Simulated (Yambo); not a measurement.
Yambo run on GeSe₂ (space group I-42d, No. 122). The wavefunctions are norm-conserving PBE (stringent potentials; Quantum ESPRESSO, 124 Ry, no spin-orbit coupling) ones on a 2×2×2 mesh (70 occupied bands); a = b = c = 6.314 Å, α = β = 125.45°, γ = 80.79°.

Yambo input:

```
rim_cut
HF_and_locXC
RandQpts= 1000000
RandGvec= 1 Ry
EXXRLvcs= 124 Ry
VXCRLvcs= 496 Ry
% QPkrange
 1 | 1 | 70 | 71 |
 2 | 2 | 70 | 71 |
 3 | 3 | 70 | 71 |
 4 | 4 | 70 | 71 |
%
```

k points by index: 1 = Γ, 2 = X, 3 = N, 4 = Z.

Table of the .hf output:

```
#    K-point    Band    Eo [eV]    Ehf [eV]    Vxc [eV]    Vnlxc [eV]
#
    1    70    0.000000    -2.338568    -14.58024    -16.91881
    1    71    1.708058    5.640711    -13.80687    -9.874222
    2    70    -0.296031    -2.999141    -13.99496    -16.69807
    2    71    1.747592    5.532428    -13.57572    -9.790889
    3    70    -0.386634    -3.054170    -13.60728    -16.27482
    3    71    2.244246    6.418118    -13.96530    -9.791429
    4    70    -0.603721    -3.550327    -13.56131    -16.50792
    4    71    1.406634    5.234197    -13.03576    -9.208195
```
Exchange alone, without screening.

Geometry relaxed with PBEsol.

The structure is a Materials Project entry; no match was found in the copy of COD used, and its stability was not checked.
